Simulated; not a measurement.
YN (rock salt), relaxed with r²SCAN (plane waves, PAW): a = b = c = 4.896 Å, α = β = γ = 90.00°.

- gap (eV): 0.58
- ΔH_f (eV/atom): -1.97
- B₀ by P(V) fit (GPa): 169
- electron conductivity mass (mₑ): 0.21

The same phase is relaxed and computed with PBE in the same code. What are the cell and these values now?

a = 4.9060 Å, b = 4.9060 Å, c = 4.9060 Å, α = 90.00°, β = 90.00°, γ = 90.00°.

- gap (eV): 0.21
- ΔH_f (eV/atom): -1.69
- B₀ by P(V) fit (GPa): 159
- electron conductivity mass (mₑ): 0.16

All cells were relaxed under the symmetry of their starts (and spin orders); stability against distortions was not tested throughout. Rows with no word on spin ran without spin polarisation. Spin–orbit coupling is left out wherever it is not named.

Potentials: the later of the program's two PAW sets.

The program is a plane-wave DFT code.

Formation energies count from the lowest solids of the elements computed at the same level, not from gases.
